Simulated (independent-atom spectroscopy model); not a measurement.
Ion backscattering of Lu₃Sc

Material: Lu₃Sc, density 8.407 g/cm³ (from a DFT-relaxed cell). Simulated ion backscattering from a thin film (Rutherford cross sections with L'Ecuyer screening, mean atomic weights, no energy loss or resonances); ideal resolution, and atoms about as light as the ion give no peak.

Conditions: 2 MeV ⁴He ions, scattering angle 120°.

```tsv
energy (keV)	assignment	relative intensity	kinematic factor	cross section (b/sr)
1530	Sc	2.9	0.7650	1.00
1867	Lu	100.0	0.9337	11.4
```

Q: How do the shares of the listed intensity compare with the atomic fractions?

A: Lu: 97.2 % of the intensity, 75.0 % of the atoms; Sc: 2.8 % of the intensity, 25.0 % of the atoms. The Rutherford cross section grows roughly as Z².
